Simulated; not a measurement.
A run. Input:

Input:
```yaml
crystal:
  lattice:
    - [-2.1375086252, 2.1375086252, 7.2986031047]
    - [2.1375086252, -2.1375086252, 7.2986031047]
    - [2.1375086252, 2.1375086252, -7.2986031047]
  atoms:
    - { symbol: La, position: [0.829765297, 0.829765297, 0.0] }
    - { symbol: La, position: [0.579765297, 0.079765297, 0.5] }
    - { symbol: Si, position: [0.2496389928, 0.2496389928, 0.0] }
    - { symbol: Si, position: [0.9996389928, 0.4996389928, 0.5] }
    - { symbol: Pt, position: [0.4175957102, 0.4175957102, 0.0] }
    - { symbol: Pt, position: [0.1675957102, 0.6675957102, 0.5] }
kpoints:
  mp_grid: { grid: [13, 13, 13] }
hamiltonian:
  xc: r2scan
  pseudopotentials: { kind: paw }
scf:
  occupations: { method: gaussian, width: 0.05 }
relax:
  f_tol: 0.01
  max_steps: 60
  cell: { stress_tol: 0.008 }
output: { eigenvalues: true }
```

Output (shortened):

```
basis.fft_grid_basis auto: the FFT boxes are laid along the combinations [[1, 0, 1], [0, 1, 1], [0, 0, 1]] of the cell's own vectors, 4.275, 4.275 and 7.900 Å …
Pseudopotential: La, paw, valence charge 11
Pseudopotential: Si, paw, valence charge 4
Pseudopotential: Pt, paw, valence charge 18
Functional definition: r2SCAN
Crystal: 6 atoms, lattice volume = 133.388 Å³
Basis set: ecut = 500 eV, 3387 PW (Γ), FFT grids on a1+a3, a2+a3, a3, exchange–correlation on 128×128×240 points (64 copies of the dense FFT grid, shifted against one another)
Bands: 40, of which v1, the nominal top of the filled ones, is band 33 counted from 1 (32 counted from 0)
Symmetry: 8 space group operations
Space group: I41md (ITA 109), of the structure as read, at distance tolerance 5.1e-5 Å
k-points: 196 of 2197 (time reversal used)
SCF iter   1: F=—  HF=-38888.526251 eV  |F-HF|=—  |Δ(HF+E_count)|=         —  Δρ=1.51e-2  dr2=6.04e-1  dr2_τ=9.00e-2  ethr=1.77e-3  ⟨swp⟩=6.6  Hψ=33600  notcnv=0
preconditioner: auto → Kerker (q_TF=auto, 2.426 Å⁻¹)
SCF iter   2: F=—  HF=-38888.558814 eV  |F-HF|=—  |Δ(HF+E_count)|=   3.26e-2  Δρ=5.17e-3  dr2=6.76e-2  dr2_τ=1.77e-2  ethr=9.15e-4  ⟨swp⟩=3.6  Hψ=14040  notcnv=0  defer=453
SCF iter   3: F=—  HF=-38888.555080 eV  |F-HF|=—  |Δ(HF+E_count)|=   3.73e-3  Δρ=2.60e-3  dr2=1.68e-2  dr2_τ=3.15e-4  ethr=1.02e-4  ⟨swp⟩=4.1  Hψ=12206  notcnv=0  defer=453
SCF iter   4: F=—  HF=-38888.553259 eV  |F-HF|=—  |Δ(HF+E_count)|=   1.82e-3  Δρ=5.63e-4  dr2=7.25e-4  dr2_τ=1.42e-5  ethr=2.55e-5  ⟨swp⟩=3.2  Hψ=12412  notcnv=0  defer=453
SCF iter   5: F=—  HF=-38888.553304 eV  |F-HF|=—  |Δ(HF+E_count)|=   4.52e-5  Δρ=1.67e-4  dr2=5.62e-5  dr2_τ=3.18e-6  ethr=1.10e-6  ⟨swp⟩=2.2  Hψ=12669  notcnv=0  defer=453
SCF iter   6: F=—  HF=-38888.553306 eV  |F-HF|=—  |Δ(HF+E_count)|=   2.72e-6  Δρ=5.67e-5  dr2=8.85e-6  dr2_τ=5.73e-7  ethr=8.52e-8  ⟨swp⟩=2.0  Hψ=10858  notcnv=0  defer=453
SCF iter   7: F=—  HF=-38888.553306 eV  |F-HF|=—  |Δ(HF+E_count)|=   6.77e-8  Δρ=1.89e-5  dr2=9.03e-7  dr2_τ=9.64e-8  ethr=1.34e-8  ⟨swp⟩=2.0  Hψ=10709  notcnv=0  defer=453
SCF iter   8: F=-38888.553306 eV  HF=-38888.553306 eV  |F-HF|=5.47e-8  |Δ(HF+E_count)|=   5.92e-8  Δρ=6.79e-6  dr2=9.24e-8  dr2_τ=3.58e-9  ethr=1.52e-10  ⟨swp⟩=17.2  Hψ=42364  notcnv=0
SCF 1 converged in 8 iterations: F = -38888.553306 eV  dr2 = 9.24e-8
relax step   1: F+E_penalty+E_count = -38888.55330627 eV  Δ(F+E_penalty+E_count) = +0.000e0 eV  max|allowed force component| = 1.043e-2 eV/Å  Δτ_max = 0.0000 Å  P = -0.021 GPa  Ω = 133.388 Å³  (8 SCF iters, dr2 threshold 1.00e-7 eV, accepted)
Crystal: 6 atoms, lattice volume = 133.346 Å³
iter 1 solved again at ethr=1.55e-8 eV; its pass at ethr=3.10e-3 eV (dr2=1.02e-5 eV) is discarded
SCF iter   1: F=—  HF=-38888.553308 eV  |F-HF|=—  |Δ(HF+E_count)|=         —  Δρ=6.42e-5  dr2=1.10e-5  dr2_τ=1.01e-5  ethr=1.55e-8  ⟨swp⟩=3.1  Hψ=48304  notcnv=0
preconditioner: auto → Kerker (q_TF=auto, 2.427 Å⁻¹)
SCF iter   2: F=—  HF=-38888.553324 eV  |F-HF|=—  |Δ(HF+E_count)|=   1.53e-5  Δρ=3.19e-5  dr2=2.34e-6  dr2_τ=2.74e-7  ethr=1.55e-8  ⟨swp⟩=2.0  Hψ=12739  notcnv=0
SCF iter   3: F=—  HF=-38888.553328 eV  |F-HF|=—  |Δ(HF+E_count)|=   4.18e-6  Δρ=1.46e-5  dr2=6.77e-7  dr2_τ=3.46e-8  ethr=3.54e-9  ⟨swp⟩=1.9  Hψ=10834  notcnv=0
SCF iter   4: F=—  HF=-38888.553328 eV  |F-HF|=—  |Δ(HF+E_count)|=   1.10e-7  Δρ=4.14e-6  dr2=2.92e-8  dr2_τ=9.44e-10  ethr=1.03e-9  ⟨swp⟩=2.0  Hψ=11173  notcnv=0
SCF iter   5: F=-38888.553328 eV  HF=-38888.553328 eV  |F-HF|=2.76e-10  |Δ(HF+E_count)|=   1.04e-8  Δρ=8.34e-7  dr2=1.11e-9  dr2_τ=7.94e-11  ethr=1.03e-11  ⟨swp⟩=5.1  Hψ=29521  notcnv=0
SCF 2 converged in 5 iterations: F = -38888.553328 eV  dr2 = 1.11e-9
relax step   2: F+E_penalty+E_count = -38888.55332765 eV  Δ(F+E_penalty+E_count) = -2.138e-5 eV  max|allowed force component| = 3.887e-3 eV/Å  Δτ_max = 0.0007 Å  P = +0.015 GPa  Ω = 133.346 Å³  energy of the carried Pulay correction = +9.639e-6 eV  (5 SCF …
Crystal: 6 atoms, lattice volume = 133.363 Å³
iter 1 solved again at ethr=1.82e-9 eV; its pass at ethr=3.10e-3 eV (dr2=1.20e-6 eV) is discarded
SCF iter   1: F=—  HF=-38888.553319 eV  |F-HF|=—  |Δ(HF+E_count)|=         —  Δρ=2.52e-5  dr2=1.37e-6  dr2_τ=1.61e-5  ethr=1.82e-9  ⟨swp⟩=2.0  Hψ=46511  notcnv=0
preconditioner: auto → Kerker (q_TF=auto, 2.426 Å⁻¹)
SCF iter   2: F=—  HF=-38888.553326 eV  |F-HF|=—  |Δ(HF+E_count)|=   7.11e-6  Δρ=1.29e-5  dr2=1.23e-7  dr2_τ=5.99e-8  ethr=1.82e-9  ⟨swp⟩=2.0  Hψ=14310  notcnv=0
SCF iter   3: F=—  HF=-38888.553326 eV  |F-HF|=—  |Δ(HF+E_count)|=   5.55e-9  Δρ=7.19e-6  dr2=4.41e-8  dr2_τ=4.47e-9  ethr=1.86e-10  ⟨swp⟩=1.0  Hψ=7840  notcnv=0
SCF iter   4: F=-38888.553326 eV  HF=-38888.553326 eV  |F-HF|=3.20e-10  |Δ(HF+E_count)|=   1.19e-9  Δρ=8.57e-7  dr2=1.48e-9  dr2_τ=6.61e-11  ethr=2.64e-12  ⟨swp⟩=3.4  Hψ=32792  notcnv=0
SCF 3 converged in 4 iterations: F = -38888.553326 eV  dr2 = 1.48e-9
relax step   3: F+E_penalty+E_count = -38888.55332614 eV  Δ(F+E_penalty+E_count) = +1.509e-6 eV  max|allowed force component| = 1.077e-3 eV/Å  Δτ_max = 0.0002 Å  P = -0.001 GPa  Ω = 133.363 Å³  energy of the carried Pulay correction = +5.590e-6 eV  (4 SCF …
Crystal: 6 atoms, lattice volume = 133.363 Å³
iter 1 solved again at ethr=6.32e-7 eV; its pass at ethr=3.10e-3 eV (dr2=4.17e-4 eV) is discarded
SCF iter   1: F=—  HF=-38888.553321 eV  |F-HF|=—  |Δ(HF+E_count)|=         —  Δρ=1.16e-6  dr2=2.35e-9  dr2_τ=3.73e-10  ethr=6.32e-7  ⟨swp⟩=3.2  Hψ=52234  notcnv=0
preconditioner: auto → Kerker (q_TF=auto, 2.426 Å⁻¹)
SCF iter   2: F=—  HF=-38888.553320 eV  |F-HF|=—  |Δ(HF+E_count)|=   6.80e-7  Δρ=7.14e-7  dr2=9.58e-10  dr2_τ=1.17e-10  ethr=3.56e-12  ⟨swp⟩=4.0  Hψ=23738  notcnv=0
SCF iter   3: F=—  HF=-38888.553320 eV  |F-HF|=—  |Δ(HF+E_count)|=    0.00e0  Δρ=4.10e-7  dr2=3.57e-10  dr2_τ=1.76e-11  ethr=1.45e-12  ⟨swp⟩=2.5  Hψ=10718  notcnv=0
SCF iter   4: F=—  HF=-38888.553320 eV  |F-HF|=—  |Δ(HF+E_count)|=  1.09e-10  Δρ=1.66e-7  dr2=5.84e-11  dr2_τ=4.88e-12  ethr=1.00e-12  ⟨swp⟩=2.0  Hψ=11043  notcnv=0
SCF iter   5: F=—  HF=-38888.553320 eV  |F-HF|=—  |Δ(HF+E_count)|=  7.28e-12  Δρ=1.12e-7  dr2=2.30e-11  dr2_τ=1.33e-12  ethr=1.00e-12  ⟨swp⟩=1.0  Hψ=7840  notcnv=0
SCF iter   6: F=-38888.553320 eV  HF=-38888.553320 eV  |F-HF|=7.28e-12  |Δ(HF+E_count)|=  7.28e-12  Δρ=2.14e-8  dr2=1.07e-12  dr2_τ=4.27e-14  ethr=1.00e-12  ⟨swp⟩=9.6  Hψ=39720  notcnv=0
SCF 4 converged in 6 iterations: F = -38888.553320 eV  dr2 = 1.07e-12
relax step   4: F+E_penalty+E_count = -38888.55332000 eV  Δ(F+E_penalty+E_count) = +6.139e-6 eV  max|allowed force component| = 1.095e-3 eV/Å  Δτ_max = 0.0000 Å  P = -0.001 GPa  Ω = 133.363 Å³  stress off target by 1.76e-3 GPa  SCF on the basis re-selected at …
basis re-selected at this cell: Δ(F+E_penalty+E_count) = +6.139e-6 eV, ΔP =  0.000 GPa vs the last step
the relaxation is at rest under the 8 symmetry operations that the run kept from its start: a minimum is not shown …
SCF converged after 6 iterations
Stability not checked: this state was not tested for a lower state beside it, because too few of the mixer's solves of this state at the end of the SCF gave a …
Free energy (F): -38888.553320 eV
Harris-Foulkes:  -38888.553320 eV  (|F-HF|=7.28e-12)
Internal energy: -38888.547020 eV  (E = F + TS)
E sigma→0 (E₀):  -38888.550170 eV
Entropy (-TS):   -0.006300 eV (-1.050 meV/atom)
Fermi energy:    13.395418 eV
--- Per-component energies (eV) ---
  E_band       = -638.829760
  E_kinetic    = 1744.831032
  E_local      = -5649.144981  (includes V_loc(G=0)·N_el)
  E_nonlocal   = 637.726406
  E_hartree    = 2196.912252
  E_xc         = -871.692332
  E_vxc        = -1102.535677  (∫ρ·V_xc dr)
  E_paw        = -30874.277758  (= ΣΔE_a)
  E_vpaw       = -728.193575  (= ΣTr[D̂ρ^β])
  E_aug_tail   = 0.000307  (compensation charges beyond the density's cutoff)
  E_vtau       = 64.662284  (kinetic-family band-sum trace: ∫τ·v_τ [+ j·A + Jᵃ·Aᵃ] dr)
  E_ewald      = -6072.423116
  E_core_change = -0.478830  (= ΣΔE_core)
  E_smearing   = -0.006300  (= −TS)
  E_closure    = 0.000000  (closes the sum)
  Σ components = -38888.553320   (vs F -38888.553320, Δ=0.00e0)
  [band-id]    e_kinetic+e_local+e_nonlocal+2·e_hartree+e_vxc+e_vpaw+e_augmentation_tail+e_vtau = -638.829700   (vs E_band -638.829760, Δ=5.98e-5)
--- Forces (eV/Å), atoms counted from 1 ---
  atom   1  La     0.00000000     0.00000000    -0.00066179
  atom   2  La     0.00000000     0.00000000    -0.00066179
  atom   3  Si     0.00000000     0.00000000    -0.00043236
  atom   4  Si     0.00000000     0.00000000    -0.00043236
  atom   5  Pt     0.00000000     0.00000000     0.00109476
  atom   6  Pt     0.00000000     0.00000000     0.00109476
  max |Σ_I F_I| component: 1.21e-6 eV/Å
--- Stress (GPa, compression-positive) ---
       -0.001756       0.000000       0.000000
        0.000000      -0.001756       0.000000
        0.000000       0.000000       0.000503
  P = ⅓ Tr σ = -0.0010 GPa (-0.010 kbar)
--- Band table (eV; the first three rows and the last of 196) ---
  k-point 0: bands = ["-87.2477", "-87.2476", "-40.9210", "-40.9187", "-40.9171", "-40.9171", "-40.7625", "-40.7625", "-20.2137", "-20.1758", "-3.8773", "-3.4514", "-3.4514", "-3.3974", "-3.3974", "-3.3857", "3.4898", "5.2145", "7.9455", "8.1706", "8.7953", …
  k-point 1: bands = ["-87.2477", "-87.2476", "-40.9210", "-40.9188", "-40.9172", "-40.9172", "-40.7625", "-40.7625", "-20.2110", "-20.1747", "-3.8618", "-3.4770", "-3.4666", "-3.4261", "-3.4144", "-3.3787", "3.6128", "5.2193", "7.9875", "8.2097", "8.7243", …
  k-point 2: bands = ["-87.2477", "-87.2476", "-40.9209", "-40.9188", "-40.9174", "-40.9173", "-40.7627", "-40.7627", "-20.2038", "-20.1716", "-3.8200", "-3.5402", "-3.5071", "-3.4874", "-3.4584", "-3.3762", "3.9316", "5.2333", "8.0505", "8.3180", "8.5848", …
  k-point 195: bands = ["-87.2476", "-87.2476", "-40.9199", "-40.9199", "-40.9172", "-40.9171", "-40.7625", "-40.7625", "-20.1940", "-20.1937", "-3.6495", "-3.6412", "-3.4820", "-3.4653", "-3.3973", "-3.3800", "4.2837", "4.3012", "8.0372", "8.1157", "8.6665", …
--- Relaxed structure (3 steps of the walk, 3 accepted, 1 SCFs on fresh bases) ---
  F+E_penalty+E_count = -38888.55332000 eV   max|allowed force component| = 1.095e-3 eV/Å   (the final SCF, on the basis selected at the relaxed cell)
  cell:  # Å, volume = 133.3632 Å³
    - [-2.137346058699501, 2.137346058699501, 7.298379617025756]
    - [2.137346058699501, -2.137346058699501, 7.298379617025756]
    - [2.137346058699501, 2.137346058699501, -7.298379617025756]
  atoms:
    - { symbol: La, position: [0.8298082372668566, 0.8298082372668566, 0.0] }
    - { symbol: La, position: [0.5798082372668566, 0.07980823726685661, 0.5] }
    - { symbol: Si, position: [0.24958162641132356, 0.24958162641132356, 0.0] }
    - { symbol: Si, position: [0.9995816264113236, 0.49958162641132364, 0.5] }
    - { symbol: Pt, position: [0.4176101363218198, 0.4176101363218198, 0.0] }
    - { symbol: Pt, position: [0.1676101363218198, 0.6676101363218199, 0.5] }
```

Cost: about 19 core-minutes (a rough figure) on shared cores.

Space group I4_1md. The first step of the workflow began from a Materials Project structure, measured or hypothetical; the Crystallography Open Database copy checked does not list it. With Si and Pt taken as one species the cell has the higher symmetry I4_1/amd, so it may be an ordered model of a mixed-site phase. Whether it is the stable phase at ambient conditions was not checked. The r²SCAN relaxation kept the symmetry of its start; its stability against distortions is not shown here. The run is not spin-polarised. Spin–orbit coupling is left out wherever it is not named.

Potentials: the later of the program's two PAW sets.

The program is a plane-wave DFT code.
